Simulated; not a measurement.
LiZn5: settings compared

The command:

```bash
dft run input.yaml --threads 1 --pin off --max-ram 2560MiB --backend cpu --events-out ev --progress --plain --runs-dir out
```

input.yaml:

```yaml
crystal:
  lattice:
    - [2.561943, 4.437416, 0.0]
    - [-2.561943, 4.437416, 0.0]
    - [0.0, 0.0, 4.067444]
  atoms:
    - { symbol: Zn, position: [0.3333, 0.3334, 0.0] }
    - { symbol: Zn, position: [0.6666, 0.6667, 0.0] }
    - { symbol: Li, position: [0.0, 0.0, 0.0] }
    - { symbol: Zn, position: [0.5, 0.5, 0.5] }
    - { symbol: Zn, position: [0.5, 0.0, 0.5] }
    - { symbol: Zn, position: [0.0, 0.5, 0.5] }
  symmetry: { tolerance: 0.0003 }
kpoints:
  mp_grid: { grid: [4, 4, 5], shift: [0, 0, 0] }
magnetization:
  spin_polarized: false
scf:
  occupations: { method: fermi_dirac }
hamiltonian:
  pseudopotentials: { kind: paw }
  xc: pbe
basis:
  ecutwfc: 420
output:
  forces: true
  stress: true
  eigenvalues: true
```

Origin of the cell: a known structure type with other elements, at an estimated volume, so it need not be a known compound.

The smearing width isn't typed, so it takes its default of 0.1 eV.

Output of this run (shortened):

```
SCF iter   1: F=—  HF=-16800.240386 eV  Δρ=1.95e-3  dr2=4.69e-3
SCF iter   2: F=—  HF=-16800.239616 eV  Δρ=8.23e-4  dr2=1.40e-3
SCF iter   3: F=—  HF=-16800.239334 eV  Δρ=6.83e-4  dr2=9.37e-4
SCF iter   4: F=—  HF=-16800.239065 eV  Δρ=2.43e-4  dr2=8.22e-5
SCF iter   5: F=—  HF=-16800.239026 eV  Δρ=7.28e-5  dr2=8.53e-6
SCF iter   6: F=—  HF=-16800.239025 eV  Δρ=5.15e-5  dr2=2.28e-6
SCF iter   7: F=—  HF=-16800.239025 eV  Δρ=4.53e-5  dr2=1.26e-6
SCF iter   8: F=—  HF=-16800.239024 eV  Δρ=1.48e-5  dr2=1.93e-7
SCF iter   9: F=-16800.239024 eV  HF=-16800.239024 eV  Δρ=4.31e-6  dr2=1.82e-8
SCF 1 converged in 9 iterations: F = -16800.239024 eV  dr2 = 1.82e-8
SCF converged after 9 iterations
Free energy (F): -16800.239024 eV
Harris-Foulkes:  -16800.239024 eV  (|F-HF|=1.94e-8)
Internal energy: -16800.200218 eV  (E = F + TS)
E sigma→0 (E₀):  -16800.219621 eV
Entropy (-TS):   -0.038807 eV (-6.468 meV/atom)
Fermi energy:    9.480421 eV
--- Per-component energies (eV) ---
  E_band       = 62.327935
  E_kinetic    = 680.409913
  E_local      = -9157.443758  (includes V_loc(G=0)·N_el)
  E_nonlocal   = 3011.744025
  E_hartree    = 3883.308470
  E_xc         = -702.915894
  E_vxc        = -281.711396  (∫ρ·V_xc dr)
  E_paw        = -9136.871017  (= ΣΔE_a)
  E_vpaw       = -1957.280083  (= ΣTr[D̂ρ^β])
  E_aug_tail   = -0.001766  (compensation charges beyond the density's cutoff)
  E_ewald      = -5378.430191
  E_smearing   = -0.038807  (= −TS)
  Σ components = -16800.239024   (vs F -16800.239024, Δ=0.00e0)
--- Forces (eV/Å), atoms counted from 1 ---
  atom   1  Zn    -0.000000     0.000000     0.000000
  atom   2  Zn     0.000000    -0.000000     0.000000
  atom   3  Li    -0.000000    -0.000000     0.000000
  atom   4  Zn     0.000000     0.000000     0.000000
  atom   5  Zn    -0.000000     0.000000     0.000000
  atom   6  Zn     0.000000    -0.000000     0.000000
  max |Σ_I F_I| component: 1.16e-18 eV/Å
--- Stress (GPa, compression-positive) ---
        2.551870       0.000000       0.000000
       -0.000000       2.551870       0.000000
        0.000000       0.000000      10.248073
  P = ⅓ Tr σ = 5.1173 GPa (51.173 kbar)
```

The same input was run again with these changes:

1. `basis.ecutrho_ratio` default → 12
2. `crystal.symmetry` { tolerance: 0.0003 } → { detect: false }; `scf.occupations.method` fermi_dirac → tetrahedron_uncorrected; `scf.algorithm` default → direct_min
3. `scf.initial_density.chi_scale` default → 0.0
4. `scf.occupations.method` fermi_dirac → methfessel_paxton; `scf.occupations.width` default → 0.025; `hamiltonian.pseudopotentials` { kind: paw } → { kind: paw, source: jth }

```
 run            end  SCF iterations  P (GPa)  max force component (eV/Å)  moment (μB)  ΔE(σ→0) (meV/atom)
base      converged               9     5.12                       0.000            –                   0
   1      converged               9     5.12                       0.000            –                0.00
   2  input refused               0        –                           –            –                   –
   3      converged              10     5.12                       0.000            –                0.00
   4      converged              10     4.88                       0.000            –                   –
```

Energies are compared only where functional, datasets, charge and starting cell are the same.

Caveats of the base run: no moments, though an odd count or open d shells may carry them; the k mesh is coarse if the cell is a metal.

Run 4: the cutoff lies below the datasets' advice.

Time of the base run: 4.3 s of wall time on 1 CPU thread(s) of a shared host, from the program's own first density.
